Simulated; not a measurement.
## How far is this Mg₂Ni₃Se₅ from the hull?

The calculation used an electronic-structure code, DFT PBE, scalar-relativistic, plane waves, PAW. All cells share a 420 eV cutoff and Γ-centred k meshes spaced at most about 0.3 Å⁻¹ (about 0.25 or finer for metals, 2π included). No spin polarisation.

Energies over the elements count from the elements' standard structures at the same level, with no fitted energy shifts.

These are static total energies at zero pressure. No Hubbard U is applied to the 3d shell of Ni. The reference form of Se is held partly by dispersion forces, which this level lacks.


The candidate was reached from: Mg and Ni ordered on rock salt sites.

```
Mg Ni Se
1.0
    -1.81644    1.81644   13.63742
     1.81644   -1.81644   13.63742
     1.81644    1.81644  -13.63742
Mg Ni Se
2 3 5
Cartesian
  0.0000 0.0000 24.6576
  0.0000 0.0000 2.6172
  0.0000 0.0000 13.6374
  0.0000 0.0000 19.1787
  0.0000 0.0000 8.0961
  0.0000 0.0000 0.0000
  0.0000 0.0000 16.7499
  0.0000 0.0000 5.7413
  0.0000 0.0000 21.5336
  0.0000 0.0000 10.5250
```

Problem. Into what would it decompose?

Solution. Its formation energy is -0.488 eV/atom. The lowest competing mixture at this composition is this:

```json
{"phase": "MgSe", "space group": "P6_3mc (No. 186)", "source": "Materials Project", "share of atoms": "0.4000", "ΔE_f (eV/atom)": "-1.261"}
{"phase": "Ni3Se2", "space group": "R32 (No. 155)", "source": "COD", "share of atoms": "0.2500", "ΔE_f (eV/atom)": "-0.263"}
{"phase": "Ni3Se4", "space group": "Fd-3m (No. 227)", "source": "Materials Project", "share of atoms": "0.3500", "ΔE_f (eV/atom)": "-0.307"}
```

The mixture lies at -0.678 eV/atom, and the candidate lies at least 190 meV/atom above it. The candidate matches no cell in the subsets of the Crystallography Open Database and the Materials Project at hand. Whether it is a true minimum wasn't tested by phonons.
